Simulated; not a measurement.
ZnO:
```
ZnO
1.0
    0.00000     2.13376     2.13376
    2.13376     0.00000     2.13376
    2.13376     2.13376     0.00000
Zn O
1 1
Direct
  0.00000   0.00000   0.00000
  0.50000   0.50000   0.50000
```

This is the r²SCAN-relaxed structure.

**Question.** All from DFT-r²SCAN with PAW potentials, unless another level is named. Estimate the band gap.

**Answer.** 1.57 eV (indirect).

**Question.** Next, the electron effective mass?

**Answer.** 0.21 mₑ (isotropic).

**Question.** And the conduction-band minimum?

**Answer.** at Γ.

**Question.** What about the valence-band maximum?

**Answer.** at L.

Space group Fm-3m (rock salt). This is a known high-pressure phase of the composition, computed here at zero pressure and temperature. The cell was relaxed with r²SCAN under the symmetry of its start; its stability against distortions is not shown here. The volume moved by -21 % from the start of the relaxation.

Potentials: the later of the program's two PAW sets.
